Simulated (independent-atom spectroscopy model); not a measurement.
# Photoelectron survey of BiTe

Material: BiTe, density 8.255 g/cm³ (from a cell in the Crystallography Open Database). Peak areas are calculated for a homogeneous solid (computed cross sections, dipole angular factors, TPP-2M paths, tabulated binding energies of the elements, no chemical shifts). The TPP-2M gap parameter is set to 0, which shortens the paths if the solid is an insulator. At this photon energy non-dipole terms are ignored and TPP-2M is extrapolated. Listed are full shells bound by more than 14 eV, with kinetic energy above 150 eV and area above 1 % of the strongest (a doublet is listed only if both partners pass the cuts on binding and kinetic energy, and then whole if its stronger partner passes 1 %); Auger lines and the 2s levels of N, O and F are left out, and shallow levels are bands in real solids.

Conditions: photon energy 5414.7 eV, 54.7° between source and analyser.

| binding energy (eV) | assignment | relative intensity |
| --- | --- | --- |
| 23.8 | Bi 5d5/2 | 3.9 |
| 26.9 | Bi 5d3/2 | 3.0 |
| 40.4 | Te 4d5/2 | 1.8 |
| 41.9 | Te 4d3/2 | 1.3 |
| 92.6 | Bi 5p3/2 | 5.6 |
| 103.3 | Te 4p | 7.9 |
| 119.0 | Bi 5p1/2 | 3.0 |
| 157.0 | Bi 4f7/2 | 6.4 |
| 159.3 | Bi 5s | 2.7 |
| 162.3 | Bi 4f5/2 | 5.2 |
| 169.4 | Te 4s | 3.3 |
| 440.1 | Bi 4d5/2 | 28.7 |
| 464.0 | Bi 4d3/2 | 21.3 |
| 573.0 | Te 3d5/2 | 11.0 |
| 583.4 | Te 3d3/2 | 7.9 |
| 678.8 | Bi 4p3/2 | 26.1 |
| 805.2 | Bi 4p1/2 | 13.1 |
| 820.8 | Te 3p3/2 | 24.3 |
| 870.8 | Te 3p1/2 | 13.4 |
| 939.0 | Bi 4s | 10.2 |
| 1006.0 | Te 3s | 13.2 |
| 2580.0 | Bi 3d5/2 | 100.0 |
| 2688.0 | Bi 3d3/2 | 71.9 |
| 3177.0 | Bi 3p3/2 | 57.8 |
| 3696.0 | Bi 3p1/2 | 21.9 |
| 3999.0 | Bi 3s | 12.8 |
| 4341.0 | Te 2p3/2 | 54.5 |
| 4612.0 | Te 2p1/2 | 24.5 |
| 4939.0 | Te 2s | 10.4 |

Question: How do the shares of the listed intensity compare with the atomic fractions?

Answer: Bi: 69.4 % of the intensity, 50.0 % of the atoms; Te: 30.6 % of the intensity, 50.0 % of the atoms. Subshell cross sections and mean free paths differ from peak to peak.
